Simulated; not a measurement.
A run. Input:

Input:
```yaml
crystal:
  lattice:
    - [2.5956019959, 0.0, 0.0]
    - [0.0, 2.5956019959, 0.0]
    - [0.0, 0.0, 5.994572724]
  atoms:
    - { symbol: C, position: [0.0, 0.0, 0.75] }
    - { symbol: C, position: [0.0, 0.0, 0.25] }
    - { symbol: C, position: [0.5, 0.0, 0.8880501384] }
    - { symbol: C, position: [0.5, 0.0, 0.1119498616] }
    - { symbol: C, position: [0.0, 0.5, 0.3880501384] }
    - { symbol: C, position: [0.0, 0.5, 0.6119498616] }
kpoints:
  mp_grid: { grid: [16, 16, 7] }
basis: { xc_grid: 2 }
hamiltonian:
  xc: pbe
  pseudopotentials: { kind: paw }
scf:
  occupations: { method: gaussian, width: 0.05 }
relax:
  f_tol: 0.01
  max_steps: 60
  cell: { stress_tol: 0.03 }
output: { eigenvalues: true }
```

Output (shortened):

```
Pseudopotential: C, paw, valence charge 4
Functional definition: PBE
Crystal: 6 atoms, lattice volume = 40.386 Å³
Basis set: ecut = 420 eV, 793 PW (Γ), exchange–correlation on 36×36×90 points (8 copies of the dense FFT grid, shifted against one another)
Bands: 18, of which v1, the nominal top of the filled ones, is band 12 counted from 1 (11 counted from 0)
Symmetry: 16 space group operations
Space group: P42/mmc (ITA 131), of the structure as read, at distance tolerance 3.4e-5 Å
k-points: 180 of 1792
SCF 1 converged in 6 iterations: F = -1502.112023 eV  dr2 = 1.68e-8
relax step   1: F+E_penalty+E_count = -1502.11202298 eV  Δ(F+E_penalty+E_count) = +0.000e0 eV  max|allowed force component| = 1.919e-1 eV/Å  Δτ_max = 0.0000 Å  P = +0.283 GPa  Ω = 40.386 Å³  (6 SCF iters, dr2 threshold 1.00e-7 eV, accepted)
Crystal: 6 atoms, lattice volume = 40.460 Å³
Basis set: ecut = 420 eV, 791 PW (Γ), exchange–correlation on 36×36×90 points (8 copies of the dense FFT grid, shifted against one another)
SCF 2 converged in 6 iterations: F = -1502.112773 eV  dr2 = 4.34e-12
relax step   2: F+E_penalty+E_count = -1502.11277253 eV  Δ(F+E_penalty+E_count) = -7.495e-4 eV  max|allowed force component| = 9.984e-2 eV/Å  Δτ_max = 0.0001 Å  P = +0.127 GPa  Ω = 40.460 Å³  energy of the carried Pulay correction = -3.759e-4 eV  (6 SCF …
Crystal: 6 atoms, lattice volume = 40.473 Å³
SCF 3 converged in 6 iterations: F = -1502.112905 eV  dr2 = 5.03e-13
relax step   3: F+E_penalty+E_count = -1502.11290501 eV  Δ(F+E_penalty+E_count) = -1.325e-4 eV  max|allowed force component| = 2.302e-2 eV/Å  Δτ_max = 0.0008 Å  P = +0.064 GPa  Ω = 40.473 Å³  energy of the carried Pulay correction = -4.444e-4 eV  (6 SCF …
Crystal: 6 atoms, lattice volume = 40.482 Å³
SCF 4 converged in 6 iterations: F = -1502.112875 eV  dr2 = 9.97e-14
relax step   4: F+E_penalty+E_count = -1502.11287494 eV  Δ(F+E_penalty+E_count) = +3.007e-5 eV  max|allowed force component| = 2.151e-4 eV/Å  Δτ_max = 0.0002 Å  P = +0.003 GPa  Ω = 40.482 Å³  energy of the carried Pulay correction = -4.885e-4 eV  (6 SCF …
Crystal: 6 atoms, lattice volume = 40.482 Å³
SCF 5 converged in 8 iterations: F = -1502.113456 eV  dr2 = 6.03e-17
relax step   5: F+E_penalty+E_count = -1502.11345557 eV  Δ(F+E_penalty+E_count) = -5.806e-4 eV  max|allowed force component| = 6.092e-5 eV/Å  Δτ_max = 0.0000 Å  P = +0.026 GPa  Ω = 40.482 Å³  stress off target by 5.63e-2 GPa  SCF on the basis re-selected at …
Crystal: 6 atoms, lattice volume = 40.486 Å³
SCF 6 converged in 7 iterations: F = -1502.113433 eV  dr2 = 3.62e-15
relax step   6: F+E_penalty+E_count = -1502.11343295 eV  Δ(F+E_penalty+E_count) = +2.262e-5 eV  max|allowed force component| = 5.210e-6 eV/Å  Δτ_max = 0.0000 Å  P = +0.000 GPa  Ω = 40.486 Å³  energy of the carried Pulay correction = -2.385e-5 eV  (7 SCF …
Crystal: 6 atoms, lattice volume = 40.486 Å³
SCF 7 converged in 8 iterations: F = -1502.113444 eV  dr2 = 2.70e-15
relax step   7: F+E_penalty+E_count = -1502.11344352 eV  Δ(F+E_penalty+E_count) = -1.056e-5 eV  max|allowed force component| = 1.901e-5 eV/Å  Δτ_max = 0.0000 Å  P = +0.000 GPa  Ω = 40.486 Å³  stress off target by 4.49e-4 GPa  SCF on the basis re-selected at …
SCF converged after 8 iterations
Stability not checked: this state was not tested for a lower state beside it, because too few of the mixer's solves of this state at the end of the SCF gave a …
Free energy (F): -1502.113444 eV
Harris-Foulkes:  -1502.113444 eV  (|F-HF|=2.27e-13)
Internal energy: -1502.113045 eV  (E = F + TS)
E sigma→0 (E₀):  -1502.113244 eV
Entropy (-TS):   -0.000399 eV (-0.066 meV/atom)
Fermi energy:    10.942415 eV
--- Per-component energies (eV) ---
  E_band       = 41.390733
  E_kinetic    = 544.677838
  E_local      = -523.960014  (includes V_loc(G=0)·N_el)
  E_nonlocal   = 161.842011
  E_hartree    = 128.036448
  E_xc         = -288.411660
  E_vxc        = -357.501649  (∫ρ·V_xc dr)
  E_paw        = -595.182060  (= ΣΔE_a)
  E_vpaw       = -39.740402  (= ΣTr[D̂ρ^β])
  E_aug_tail   = 0.000055  (compensation charges beyond the density's cutoff)
  E_ewald      = -929.115661
  E_smearing   = -0.000399  (= −TS)
  E_closure    = 0.000000  (closes the sum)
  Σ components = -1502.113444   (vs F -1502.113444, Δ=0.00e0)
--- Forces (eV/Å), atoms counted from 1 ---
  atom   1  C      0.00000000     0.00000000     0.00000000
  atom   2  C      0.00000000     0.00000000     0.00000000
  atom   3  C      0.00000000     0.00000000     0.00001901
  atom   4  C      0.00000000     0.00000000    -0.00001901
  atom   5  C      0.00000000     0.00000000     0.00001901
  atom   6  C      0.00000000     0.00000000    -0.00001901
  max |Σ_I F_I| component: 8.33e-17 eV/Å
--- Stress (GPa, compression-positive) ---
        0.000449       0.000000       0.000000
        0.000000       0.000449       0.000000
        0.000000       0.000000       0.000416
  P = ⅓ Tr σ = 0.0004 GPa (0.004 kbar)
--- Band table (eV; the first three rows and the last of 180) ---
  k-point 0: bands = ["-9.6910", "-7.2993", "-5.8234", "0.6724", "2.7828", "4.4432", "4.4432", "6.4848", "6.4848", "8.1666", "10.3447", "10.3447", "14.1333", "15.1310", "16.3521", "16.8449", "16.8449", "18.0661"]
  k-point 1: bands = ["-9.6291", "-7.6358", "-5.3789", "0.0270", "3.4236", "4.4860", "4.4860", "6.3584", "6.3584", "7.9861", "10.5634", "10.5634", "14.1635", "15.0431", "16.3372", "16.3372", "16.4568", "17.9824"]
  k-point 2: bands = ["-9.4439", "-8.1997", "-4.4927", "-1.1147", "4.5436", "4.5998", "4.5998", "6.0802", "6.0802", "7.4707", "11.0962", "11.0962", "14.2565", "14.8419", "15.4022", "15.4022", "16.7153", "17.7487"]
  k-point 179: bands = ["-3.2895", "-3.2895", "-2.7310", "-2.3510", "0.0313", "0.0313", "3.1323", "3.1323", "3.4113", "4.3377", "4.7092", "5.2187", "11.4522", "12.7216", "16.3007", "16.3007", "19.8114", "21.2004"]
--- Relaxed structure (5 steps of the walk, 5 accepted, 2 SCFs on fresh bases) ---
  F+E_penalty+E_count = -1502.11344352 eV   max|allowed force component| = 1.901e-5 eV/Å   (the final SCF, on the basis selected at the relaxed cell)
  cell:  # Å, volume = 40.4861 Å³
    - [2.6003553096747245, 0.0, 0.0]
    - [0.0, 2.6003553096747245, 0.0]
    - [0.0, 0.0, 5.987434300545898]
  atoms:
    - { symbol: C, position: [0.0, 0.0, 0.75] }
    - { symbol: C, position: [0.0, 0.0, 0.25] }
    - { symbol: C, position: [0.49999999999999994, 0.0, 0.8882232743348379] }
    - { symbol: C, position: [0.49999999999999994, 0.0, 0.11177672566516214] }
    - { symbol: C, position: [0.0, 0.49999999999999994, 0.388223274334838] }
    - { symbol: C, position: [0.0, 0.49999999999999994, 0.6117767256651621] }
```

Cost: about 50 core-seconds (a rough figure) on shared cores.

Space group P4_2/mmc. The start of the workflow was typed in or built on a structure type; neither database checked (COD, Materials Project) lists it. It is not the phase usual at ambient conditions (space group No. 194, 227). Symmetry was held in the PBE relaxation; whether a distortion lowers the energy is not shown.

Potentials: the later of the program's two PAW sets.

The program is a plane-wave DFT code.
